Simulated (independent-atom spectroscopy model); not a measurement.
## SrH₂Br₂O: microprobe k-ratios

Material: SrH₂Br₂O, density 3.752 g/cm³ (from a DFT-relaxed cell). Simulated microprobe data: single-scattering Monte Carlo (8000 tracks, Dirac elastic cross sections, Joy-Luo stopping), k-ratios against notional pure-element standards, absorption on the way out, no fluorescence or Coster-Kronig feeding. H to Be give no line. Absorption of lines under 1 keV comes from tables that are poor there, so their k-ratios are uncertain by tens of per cent; lines near an edge of the matrix are ill-defined too.

Beam 25 keV at normal incidence, take-off angle 40°.

| line | mass share (%) | k-ratio | k / mass fraction | escaping fraction | mean depth (nm) |
| --- | --- | --- | --- | --- | --- |
| Sr Lα | 33.0 | 0.137 | 0.42 | 0.26 | 1100 |
| Br Lα | 60.2 | 0.546 | 0.91 | 0.51 | 1100 |
| O Kα | 6.0 | 0.0107 | 0.18 | 0.06 | 1200 |

Run: 1.1 s of CPU time on 1 thread of Intel(R) Xeon(R) Processor @ 2.60GHz (shared host), peak memory 0.87 GiB. The time includes the standards where they had not yet been cached.
